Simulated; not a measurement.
An input:

Input:
```yaml
crystal:
  lattice:
    - [8.6240988693, 0.0, 0.0]
    - [0.0, 4.2862393187, 0.0]
    - [-0.0321288639, 0.0, 8.5587390381]
  atoms:
    - { symbol: La, position: [0.723439546, 0.7800622687, 0.8726649594] }
    - { symbol: La, position: [0.276560454, 0.2199377313, 0.1273350406] }
    - { symbol: La, position: [0.276560454, 0.2800622687, 0.6273350406] }
    - { symbol: La, position: [0.723439546, 0.7199377313, 0.3726649594] }
    - { symbol: Se, position: [0.9975243806, 0.3261173563, 0.8844852644] }
    - { symbol: Se, position: [0.0024756194, 0.6738826437, 0.1155147356] }
    - { symbol: Se, position: [0.0024756194, 0.8261173563, 0.6155147356] }
    - { symbol: Se, position: [0.9975243806, 0.1738826437, 0.3844852644] }
    - { symbol: Se, position: [0.6341735178, 0.2410177741, 0.1255615715] }
    - { symbol: Se, position: [0.3658264822, 0.7589822259, 0.8744384285] }
    - { symbol: Se, position: [0.3658264822, 0.7410177741, 0.3744384285] }
    - { symbol: Se, position: [0.6341735178, 0.2589822259, 0.6255615715] }
kpoints:
  mp_grid: { grid: [4, 7, 4] }
hamiltonian:
  xc: r2scan
  pseudopotentials: { paw: { folder: ./paw }, kind: paw }
scf:
  occupations: { method: gaussian, width: 0.01 }
relax:
  f_tol: 0.01
  max_steps: 60
  cell: { stress_tol: 0.008 }
output: { eigenvalues: true }
```

Task: How many symmetry operations and irreducible k-points will the run report?

Result: 4 operations, 40 of 112 k-points.

Task: With a cutoff of 500 eV, how many plane waves at Γ?

Result: 8019.

It took around 16 core-minutes (rough) on shared server cores.

Space group P2_1/c. The first step of the workflow began from a Materials Project structure, measured or hypothetical; the Crystallography Open Database copy checked does not list it. Its standing as an ambient phase is unchecked. The cell was relaxed with r²SCAN under the symmetry of its start; whether a distortion lowers the energy is not shown. Spin–orbit coupling is left out wherever it is not named.

Potentials: the earlier of the program's two PAW sets. The files were generated under PBE; for other functionals the program regenerates the frozen cores, and for LDA and PBEsol the local potential too.

The program is a plane-wave DFT code.
